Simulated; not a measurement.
A starting guess for Ga₂O₃:

```xyz
20
Lattice="8.3869 0.0000 0.0000 0.0000 2.8469 0.0000 0.0000 0.0000 8.3445" Properties=species:S:1:pos:R:3 pbc="T T T"
Ga     8.1405     0.7117     1.4518
Ga     3.9471     0.7117     2.7205
Ga     0.2463     2.1352     6.8927
Ga     4.4398     2.1352     5.6240
Ga     5.4463     0.7117     8.0438
Ga     1.2529     0.7117     4.4729
Ga     2.9405     2.1352     0.3007
Ga     7.1340     2.1352     3.8716
O      2.4506     0.7117     1.6006
O      6.6441     0.7117     2.5717
O      5.9362     2.1352     6.7439
O      1.7428     2.1352     5.7728
O      3.7774     0.7117     7.3181
O      7.9709     0.7117     5.1986
O      4.6094     2.1352     1.0264
O      0.4160     2.1352     3.1459
O      5.2384     0.7117     4.6821
O      1.0450     0.7117     7.8346
O      3.1484     2.1352     3.6624
O      7.3419     2.1352     0.5098
```

Task: What pressure and largest force component does PBE in a plane-wave PAW code find here?

Result: 10.2 GPa and 2.59 eV/Å.

Task: Cell and atoms are relaxed under the start's symmetry. What changes?

Result: The volume grows by 58.1 % and the energy changes by -311 meV/atom; space group Pnma. Structure at the end of this first relaxation, on a coarse k-mesh:
```xyz
20
Lattice="10.6574 0.0000 0.0000 0.0000 3.0220 0.0000 0.0000 0.0000 9.7789" Properties=species:S:1:pos:R:3 pbc="T T T"
Ga     9.8405     0.7555     0.8900
Ga     4.5119     0.7555     3.9995
Ga     0.8168     2.2665     8.8890
Ga     6.1455     2.2665     5.7794
Ga     6.1044     0.7555     8.8863
Ga     0.7758     0.7555     5.7821
Ga     4.5529     2.2665     0.8926
Ga     9.8816     2.2665     3.9969
O      4.3357     0.7555     2.2100
O      9.6644     0.7555     2.6795
O      6.3217     2.2665     7.5690
O      0.9930     2.2665     7.0994
O      4.2297     0.7555     9.4587
O      9.5584     0.7555     5.2096
O      6.4276     2.2665     0.3202
O      1.0989     2.2665     4.5693
O      6.4303     0.7555     4.7462
O      1.1016     0.7555     9.9222
O      4.2270     2.2665     5.0327
O      9.5557     2.2665    -0.1433
```

The cell is a constructed one: a structure type filled with these elements; neither database checked (COD, Materials Project) lists it. It is neither the phase stable at ambient conditions (monoclinic β-Ga₂O₃, space group No. 12) nor the metastable corundum-type α phase (No. 167). The PBE relaxation kept the symmetry of its start; its stability against distortions is not shown here. A crystal of weakly bound layers computed without a dispersion correction: the cell and the soft elastic constants depend strongly on that.

Potentials: the later of the program's two PAW sets.
